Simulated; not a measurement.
Ta2N:
```cif
data_N3Ta6
_chemical_formula_sum 'Ta6 N3'
_space_group_name_H-M_alt 'P-31m'
_space_group_IT_number 162
_space_group_name_Hall '-P 3 2'
_cell_length_a 5.26420
_cell_length_b 5.26420
_cell_length_c 4.91126
_cell_angle_alpha 90.000
_cell_angle_beta 90.000
_cell_angle_gamma 120.000
loop_
_atom_site_label
_atom_site_type_symbol
_atom_site_symmetry_multiplicity
_atom_site_Wyckoff_symbol
_atom_site_fract_x
_atom_site_fract_y
_atom_site_fract_z
_atom_site_occupancy
Ta1 Ta 6 k 0.33296 0.33296 0.24738 1
N1 N 2 d 0.33333 0.66667 0.50000 1
N2 N 1 a 0.00000 0.00000 0.00000 1
```

Relaxed with PBEsol.

**Question.** Which orbitals make up the states near the Fermi level in DFT-PBEsol with PAW potentials?

**Answer.** Within 0.5 eV of the Fermi level: Ta 5d 87 %, N 2p 6 %. Projections are on Löwdin-orthogonalised atomic valence shells; empty p or d shells of many metals are not among them.

**Question.** Tabulate the density of states.

**Answer.** States/eV per cell of 9 atoms, in 0.25 eV bins, energy from the Fermi level.

| E (eV) | total | Ta 5d | N 2p | Ta 6s |
|---|---|---|---|---|
| -7.85 | 5.31 | 1.53 | 2.78 | 0.73 |
| -7.60 | 4.59 | 1.26 | 2.45 | 0.64 |
| -7.35 | 3.89 | 1.14 | 2.11 | 0.45 |
| -7.10 | 5.01 | 1.48 | 2.85 | 0.46 |
| -6.85 | 6.40 | 1.97 | 3.85 | 0.36 |
| -6.60 | 7.28 | 2.41 | 4.48 | 0.17 |
| -6.35 | 7.65 | 2.32 | 4.87 | 0.21 |
| -6.10 | 6.73 | 1.82 | 4.51 | 0.15 |
| -5.85 | 4.50 | 1.14 | 3.12 | 0.07 |
| -5.60 | 5.45 | 1.23 | 3.91 | 0.07 |
| -5.35 | 0.85 | 0.20 | 0.53 | 0.06 |
| -5.10 | 0.32 | 0.14 | 0.06 | 0.10 |
| -4.85 | 0.49 | 0.23 | 0.08 | 0.15 |
| -4.60 | 0.72 | 0.36 | 0.11 | 0.21 |
| -4.35 | 1.74 | 1.10 | 0.18 | 0.40 |
| -4.10 | 2.85 | 2.16 | 0.20 | 0.41 |
| -3.85 | 3.32 | 2.64 | 0.21 | 0.39 |
| -3.60 | 3.92 | 3.15 | 0.22 | 0.45 |
| -3.35 | 4.88 | 3.85 | 0.30 | 0.59 |
| -3.10 | 6.64 | 5.26 | 0.37 | 0.77 |
| -2.85 | 8.49 | 6.95 | 0.39 | 0.79 |
| -2.60 | 6.00 | 4.92 | 0.28 | 0.52 |
| -2.35 | 4.66 | 3.86 | 0.23 | 0.35 |
| -2.10 | 6.10 | 5.10 | 0.37 | 0.39 |
| -1.85 | 8.50 | 7.17 | 0.45 | 0.43 |
| -1.60 | 6.10 | 5.01 | 0.40 | 0.41 |
| -1.35 | 5.09 | 4.23 | 0.38 | 0.26 |
| -1.10 | 3.80 | 3.21 | 0.28 | 0.16 |
| -0.85 | 2.35 | 2.04 | 0.14 | 0.08 |
| -0.60 | 2.42 | 2.12 | 0.11 | 0.07 |
| -0.35 | 2.56 | 2.26 | 0.10 | 0.07 |
| -0.10 | 3.00 | 2.60 | 0.12 | 0.09 |
| 0.15 | 3.35 | 2.92 | 0.19 | 0.08 |
| 0.40 | 4.99 | 4.30 | 0.37 | 0.11 |
| 0.65 | 5.08 | 4.43 | 0.36 | 0.12 |
| 0.90 | 5.15 | 4.55 | 0.32 | 0.12 |
| 1.15 | 5.29 | 4.70 | 0.31 | 0.11 |
| 1.40 | 4.34 | 3.87 | 0.25 | 0.09 |
| 1.65 | 5.85 | 5.17 | 0.40 | 0.10 |
| 1.90 | 5.11 | 4.46 | 0.39 | 0.11 |
| 2.15 | 4.34 | 3.81 | 0.33 | 0.07 |
| 2.40 | 5.77 | 5.06 | 0.41 | 0.09 |
| 2.65 | 7.05 | 6.09 | 0.54 | 0.15 |
| 2.90 | 7.14 | 5.96 | 0.61 | 0.21 |
| 3.15 | 5.77 | 4.69 | 0.53 | 0.15 |
| 3.40 | 7.67 | 6.28 | 0.55 | 0.27 |
| 3.65 | 6.52 | 5.04 | 0.56 | 0.31 |
| 3.90 | 8.68 | 6.76 | 0.70 | 0.43 |
| 4.15 | 7.30 | 5.58 | 0.62 | 0.37 |
| 4.40 | 9.81 | 7.13 | 0.94 | 0.69 |
| 4.65 | 10.21 | 7.46 | 1.00 | 0.68 |

The first step of the workflow began from a Materials Project structure, measured or hypothetical; the Crystallography Open Database copy checked does not list it. Whether it is the stable phase at ambient conditions was not checked. The cell was relaxed with PBEsol under the symmetry of its start; whether a distortion lowers the energy is not shown. The run is not spin-polarised. With an odd number of electrons in the cell and no spin polarisation, the count alone makes it a metal. Spin–orbit coupling is left out wherever it is not named.

Potentials: the earlier of the program's two PAW sets. The files were generated under PBE; for other functionals the program regenerates the frozen cores, and for LDA and PBEsol the local potential too.
